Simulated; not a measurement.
AlNi (CsCl type), relaxed with PBE (plane waves, PAW): a = 2.893 Å, b = 2.893 Å, c = 2.893 Å, α = 90.00°, β = 90.00°, γ = 90.00°.

```
Quantity              Result
--------------------  ------
ΔH_f (eV/atom)         -0.65
B₀ by P(V) fit (GPa)     159
```

**Question.** The same phase is relaxed and computed with PBEsol in the same code. What are the cell and these values now?

**Answer.** a = b = c = 2.862 Å, α = β = γ = 90.00°.

- ΔH_f (eV/atom) = -0.67
- B₀ by P(V) fit (GPa) = 173

All cells were relaxed under the symmetry of their starts (and spin orders); stability against distortions was not tested throughout. Rows with no word on spin ran without spin polarisation.

Potentials: the earlier of the program's two PAW sets. The files were generated under PBE; for other functionals the program regenerates the frozen cores, and for LDA and PBEsol the local potential too.

The program is a plane-wave DFT code.

Formation energies count from the lowest solids of the elements computed at the same level, not from gases.
